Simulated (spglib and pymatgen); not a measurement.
Film: ZnSnAs2, I-42d (No. 122), a = b = 5.8635 Å, c = 11.7748 Å, α = β = γ = 90.00°.

Substrate: Si, Fd-3m, origin choice 1 (No. 227), a = b = c = 5.4437 Å, α = β = γ = 90.00°; face (110).

**Question.** How well do low-index faces of ZnSnAs2 match Si (110)? Give a small common cell within about 3 % in length and 1 % in angle.

**Answer.** One answer among several that fit: lattice matching after Zur and McGill, cells up to 250 Å², about 3 % in length and 1 % in angle, strain as put on the film; geometry alone, chemistry at the interface ignored.

```
film face  film meshes  substrate meshes  area (Å²)  side 1 (Å)  side 2 (Å)  angle (°)  strain 1 (%)  strain 2 (%)
---------  -----------  ----------------  ---------  ----------  ----------  ---------  ------------  ------------
(001)             none                 –          –           –           –          –             –             –
(100)             none                 –          –           –           –          –             –             –
(110)                4                 9      188.6       11.55       16.33       90.0          -1.9          -1.5
(101)                6                11      230.5       12.77       18.05       90.0          -2.9          +2.6
```

Si: Coordinates from mp-149 of the Materials Project (computed, not measured).

Coordinates from mp-5190 of the Materials Project (computed, not measured). Analysis: spglib and pymatgen, 0.01 Å.
